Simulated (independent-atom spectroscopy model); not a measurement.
# Ion backscattering of Mn₂B₄Mo

Material: Mn₂B₄Mo, density 6.884 g/cm³ (from a DFT-relaxed cell). Simulated ion backscattering from a thin film (Rutherford cross sections with L'Ecuyer screening, mean atomic weights, no energy loss or resonances); ideal resolution, and atoms about as light as the ion give no peak.

Conditions: 2 MeV ⁴He ions, scattering angle 150°.

| energy (keV) | assignment | relative intensity | kinematic factor | cross section (b/sr) |
| --- | --- | --- | --- | --- |
| 467 | B | 4.4 | 0.2334 | 0.0287 |
| 1523 | Mn | 70.7 | 0.7615 | 0.918 |
| 1711 | Mo | 100.0 | 0.8557 | 2.60 |
